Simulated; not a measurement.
Question: Each is relaxed and computed with plane-wave PAW r²SCAN. Which is the only metal?
A. Mo2P2O11, P2_1/m (Pearson symbol mP30)
B. SiNi3Mo2, P6_3/mmc (Si on 2a, Ni on 6h, Mo on 4f)
C. Ga2NiO4, Imma (Pearson symbol oI28)
D. TiNi4GeO8, F-43m (Pearson symbol cF56)

Answer: B, SiNi3Mo2, P6_3/mmc (Si on 2a, Ni on 6h, Mo on 4f). SiNi3Mo2: metal; TiNi4GeO8: gap 2.07 eV (indirect); Mo2P2O11: gap 2.08 eV (indirect); Ga2NiO4: gap 1.54 eV (direct). Spin orders computed, not proven ground states: SiNi3Mo2, P6_3/mmc (Si on 2a, Ni on 6h, Mo on 4f) ferromagnetic; TiNi4GeO8, F-43m (Pearson symbol cF56) ferromagnetic; Ga2NiO4, Imma (Pearson symbol oI28) ferromagnetic. Standing as an ambient phase not checked: SiNi3Mo2, P6_3/mmc (Si on 2a, Ni on 6h, Mo on 4f); TiNi4GeO8, F-43m (Pearson symbol cF56); Mo2P2O11, P2_1/m (Pearson symbol mP30); Ga2NiO4, Imma (Pearson symbol oI28). Perhaps ordered models of mixed-site phases: TiNi4GeO8, F-43m (Pearson symbol cF56); Ga2NiO4, Imma (Pearson symbol oI28). All cells were relaxed under the symmetry of their starts (and spin orders); stability against distortions was not tested throughout. Rows with no word on spin ran without spin polarisation. No Hubbard U is applied. Spin–orbit coupling is left out wherever it is not named.

Potentials: the later of the program's two PAW sets.
